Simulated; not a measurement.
NbAs4Si2:
```yaml
crystal:
  lattice:
    - [3.68192, 0.00000, 0.00000]
    - [-1.84096, 3.18864, 0.00000]
    - [0.00000, 0.00000, 46.00000]
  atoms:
    - { symbol: As, position: [0.33333, 0.66667, 0.39177] }
    - { symbol: Si, position: [0.66667, 0.33333, 0.41537] }
    - { symbol: As, position: [0.66667, 0.33333, 0.46639] }
    - { symbol: Nb, position: [0.00000, 0.00000, 0.50000] }
    - { symbol: As, position: [0.66667, 0.33333, 0.53361] }
    - { symbol: Si, position: [0.66667, 0.33333, 0.58463] }
    - { symbol: As, position: [0.33333, 0.66667, 0.60823] }
```
Free-standing layer in the xy plane with vacuum along z and no interaction between images.

Relaxed with PBE.

Tabulate the total density of states from PBE (plane waves, PAW).

States/eV per cell of 7 atoms, means over 0.25 eV bins, energy of the bin centre from the Fermi level.

```csv
E (eV),total
-7.85,1.18
-7.60,2.57
-7.35,2.33
-7.10,1.53
-6.85,1.32
-6.60,1.84
-6.35,2.26
-6.10,0.45
-5.85,0.45
-5.60,0.49
-5.35,0.78
-5.10,0.80
-4.85,1.87
-4.60,4.05
-4.35,1.41
-4.10,2.21
-3.85,4.85
-3.60,5.71
-3.35,5.36
-3.10,4.79
-2.85,4.08
-2.60,4.16
-2.35,4.32
-2.10,6.46
-1.85,3.87
-1.60,6.77
-1.35,5.35
-1.10,8.28
-0.85,3.45
-0.60,2.41
-0.35,1.19
-0.10,3.67
0.15,2.17
0.40,1.17
0.65,0.38
0.90,0.00
1.15,0.00
1.40,2.43
1.65,3.37
1.90,5.08
2.15,7.28
2.40,7.53
2.65,4.70
2.90,7.26
3.15,4.74
3.40,4.74
3.65,4.39
3.90,3.80
4.15,2.47
4.40,4.03
4.65,7.92
```

Space group P-6m2 (MA2Z4 (prismatic core, outer Z over the empty site)-type). The layer was typed in or built on a layer type; whether it exists free-standing was not checked. The cell was relaxed with PBE under the symmetry of its start; its stability against distortions is not shown here. The workflow began spin-polarised and lost its moments. The cell computed holds one magnetic atom, so no antiferromagnetic order was within reach. Spin–orbit coupling is left out wherever it is not named.

Potentials: the later of the program's two PAW sets.
